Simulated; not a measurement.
**Question.** Each is relaxed and computed with PBEsol (plane waves, PAW). Which is the only one with a gap?
(A) Zr2TlC, P6_3/mmc (Zr on 4f, Tl on 2c, C on 2a)
(B) Zr2C, P4/nmm (Zr on 2a, Zr on 2c, C on 2c)
(C) SrZrO3, R3c (Sr on 6a, Zr on 6a, O on 18b)
(D) ZrB2, MoSi2 or CaC2 type

**Answer.** C, SrZrO3, R3c (Sr on 6a, Zr on 6a, O on 18b). SrZrO3: gap 3.76 eV (indirect); Zr2C: metal; ZrB2: metal; Zr2TlC: metal. Constructed cells (a structure type filled with these elements, in neither database checked): Zr2C, P4/nmm (Zr on 2a, Zr on 2c, C on 2c); ZrB2, MoSi2 or CaC2 type. Typed or built starts, not in the databases checked: SrZrO3, R3c (Sr on 6a, Zr on 6a, O on 18b). Not the usual ambient phase: ZrB2, MoSi2 or CaC2 type. Standing as an ambient phase not checked: Zr2TlC, P6_3/mmc (Zr on 4f, Tl on 2c, C on 2a). All cells were relaxed under the symmetry of their starts (and spin orders); stability against distortions was not tested throughout. Rows with no word on spin ran without spin polarisation. Scalar-relativistic: spin–orbit coupling is off unless named, which matters more the heavier the elements.

Potentials: the earlier of the program's two PAW sets. The files were generated under PBE; for other functionals the program regenerates the frozen cores, and for LDA and PBEsol the local potential too.
